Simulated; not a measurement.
Y2C (anti-CdI2 type, space group No. 164), DFT-PBEsol with PAW potentials, all energies at zero smearing, with the estimated change up to a 700 eV cutoff added, with one set of potentials and settings (totals compare only within such a set). Cell of 3 atoms (1 C, 2 Y): -7837.795 eV.

```csv
element,reference phase,E (eV/atom)
C,"P6_3/mmc, 4 atoms in the cell",-246.6953
Y,"P6_3/mmc, 2 atoms in the cell",-3795.0947
```

Formation energy per atom, worked out: (-7837.795 − 1×(-246.6953) − 2×(-3795.0947))/3 = -0.303 eV/atom (-29 kJ per mol of atoms), at 0 K, without zero-point energy or fitted corrections.

Space group P-3m1 (anti-CdI2 type). A made-up cell: these elements were put on the sites of a structure type; neither database checked (COD, Materials Project) lists it. COD files the formula under space group No. 166, so this cell is another polymorph or a model. Whether it is the stable phase at ambient conditions was not checked. The PBEsol relaxation kept the symmetry of its start; of distortions, only those at the zone centre were tested. No spin polarisation was allowed. The references are the lowest solids computed at this level, not always the standard phases.

Potentials: the earlier of the program's two PAW sets. The files were generated under PBE; for other functionals the program regenerates the frozen cores, and for LDA and PBEsol the local potential too.
